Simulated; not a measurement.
# La₃Cu₃Ag and its competing phases

These are results of an electronic-structure code, DFT PBE, scalar-relativistic, plane waves, PAW, not measurements. All cells share a 420 eV cutoff and Γ-centred k meshes spaced at most about 0.3 Å⁻¹ (about 0.25 or finer for metals, 2π included). No spin polarisation.

Formation energies are uncorrected and refer to the elements' standard structures at the same level.

Temperature and zero-point effects are left out.

The competitors are the elements and 8 reference phases of this chemical system (from databases or known types: La14Ag51, LaAg, LaAg2, LaCu, LaCu13, LaCu2, LaCu5, LaCu6), relaxed at the same level; some compounds that the Crystallography Open Database lists (LaCu4) aren't among them, so the margin is a lower bound.

The candidate was reached from: Ca3PCl3 type (Pm-3m).

```yaml
crystal:
  lattice:
    - [6.07090, 0.00000, 0.00000]
    - [0.00000, 6.07090, 0.00000]
    - [0.00000, 0.00000, 6.07090]
  atoms:
    - { symbol: La, position: [0.50000, 0.00000, 0.00000] }
    - { symbol: La, position: [0.00000, 0.50000, 0.00000] }
    - { symbol: La, position: [0.00000, 0.00000, 0.50000] }
    - { symbol: Cu, position: [0.00000, 0.50000, 0.50000] }
    - { symbol: Cu, position: [0.50000, 0.00000, 0.50000] }
    - { symbol: Cu, position: [0.50000, 0.50000, 0.00000] }
    - { symbol: Ag, position: [0.00000, 0.00000, 0.00000] }
```

Question: Into what would it decompose?

Answer: Its formation energy is 0.402 eV/atom. The lowest competing mixture at this composition is this:

| phase | space group | source | share of atoms | ΔE_f (eV/atom) |
| --- | --- | --- | --- | --- |
| LaAg | Pm-3m (No. 221) | Materials Project | 0.2857 | -0.266 |
| LaCu2 | P6/mmm (No. 191) | COD | 0.4286 | -0.221 |
| LaCu | Pnma (No. 62) | Materials Project | 0.2857 | -0.181 |

The mixture lies at -0.222 eV/atom, and the candidate lies at least 0.62 eV/atom above it. The candidate matches no cell in the subsets of the Crystallography Open Database and the Materials Project at hand. The margin is far too high for a likely synthesis.
